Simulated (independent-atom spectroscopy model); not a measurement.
# Electron-excited X-ray lines of Li₈CeO₆

Material: Li₈CeO₆, density 3.376 g/cm³ (from a DFT-relaxed cell). Line intensities are computed for a thin foil, without absorption or detector efficiency. Only a fixed set of main lines is modelled (Kα, Kβ; from Sc Lℓ, Lη, Lα, Lβ1-4,6,15, Lγ1-3; from Gd Mα and Mβ, which are rough), and Siegbahn partners within 80 eV are merged at their weighted mean. Lines under 0.5 % are left out.

Conditions: 300 keV beam, spectrum up to 40 keV.

Peaks as energy (keV) (assignment, relative intensity): 0.525 (O Kα1,2, 100.0), 4.289 (Ce Lℓ, 1.3), 4.838 (Ce Lα1,2, 32.1), 5.263 (Ce Lβ1, 14.2), 5.276 (Ce Lβ4, 2.2), 5.363 (Ce Lβ3, 3.3), 5.613 (Ce Lβ2,15, 5.2), 6.054 (Ce Lγ1, 2.4), 6.335 (Ce Lγ2,3, 1.3), 34.279 (Ce Kα2, 2.4), 34.720 (Ce Kα1, 4.3), 39.258 (Ce Kβ1, 0.86).

Problem. How do the shares of the listed intensity compare with the atomic fractions?

Solution. O: 59.0 % of the intensity, 40.0 % of the atoms; Ce: 41.0 % of the intensity, 6.7 % of the atoms. Ionisation cross sections and fluorescence yields differ from line to line. No peak is listed for Li (not excited, outside the range or under the cut).
